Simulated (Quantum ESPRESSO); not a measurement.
pw.x input (Quantum ESPRESSO 7.5; PBEsol, PseudoDojo standard norm-conserving files, scalar-relativistic):

```
&CONTROL
  calculation = 'scf'
  pseudo_dir = './pseudo'
  outdir = './out'
  tprnfor = .true.
  tstress = .true.
/
&SYSTEM
  ibrav = 0
  nat = 4
  ntyp = 3
  ecutwfc = 70.0
  ecutrho = 280.0
  occupations = 'smearing'
  smearing = 'fd'
  degauss = 0.002
  nbnd = 19
/
&ELECTRONS
  conv_thr = 4e-10
/
ATOMIC_SPECIES
Cl 35.4500 Cl.upf
I 126.9045 I.upf
Cs 132.9055 Cs.upf
CELL_PARAMETERS angstrom
  3.105687189893   1.793069335103   4.101974893000
 -3.105687189893   1.793069335103   4.101974893000
 -0.000000000000  -3.586138670207   4.101974893000
ATOMIC_POSITIONS crystal
Cl   0.706319174200   0.706319174200   0.706319174200
Cl   0.293680825800   0.293680825800   0.293680825800
I   0.500000000000   0.500000000000   0.500000000000
Cs   0.000000000000  -0.000000000000   0.000000000000
K_POINTS automatic
6 6 6 0 0 0
```

End of the output:

```
     total energy              =    -138.41453350 Ry
     estimated scf accuracy    <       0.00000043 Ry
     total energy              =    -138.41453369 Ry
     estimated scf accuracy    <       0.00000003 Ry
     total energy              =    -138.41453371 Ry
     estimated scf accuracy    <          3.9E-09 Ry
[...]
     the Fermi energy is     4.7010 ev
!    total energy              =    -138.41453371 Ry
     estimated scf accuracy    <          7.2E-11 Ry
     smearing contrib. (-TS)   =      -0.00000000 Ry
     internal energy E=F+TS    =    -138.41453371 Ry
     The total energy is F=E-TS. E is the sum of the following terms:
     one-electron contribution =     -14.53546734 Ry
     hartree contribution      =      19.42918279 Ry
     xc contribution           =     -39.37197905 Ry
     ewald contribution        =    -103.93627011 Ry
     convergence has been achieved in   9 iterations
     Forces acting on atoms (cartesian axes, Ry/au):
     atom    1 type  1   force =     0.00000000    0.00000000   -0.00007707
     atom    2 type  1   force =     0.00000000    0.00000000    0.00007707
     atom    3 type  2   force =    -0.00000000    0.00000000    0.00000000
     atom    4 type  3   force =     0.00000000    0.00000000    0.00000000
     Total force =     0.000109     Total SCF correction =     0.000017
     SCF correction compared to forces is large: reduce conv_thr to get better values
     Computing stress (Cartesian axis) and pressure
          total   stress  (Ry/bohr**3)                   (kbar)     P=        0.05
  -0.00000007   0.00000000   0.00000000           -0.01        0.00        0.00
   0.00000000  -0.00000007  -0.00000000            0.00       -0.01       -0.00
   0.00000000  -0.00000000   0.00000107            0.00       -0.00        0.16
```
In a gapped system the printed Fermi energy is only some level inside the gap.

Spin-orbit coupling is not included.

Geometry relaxed with PBEsol.
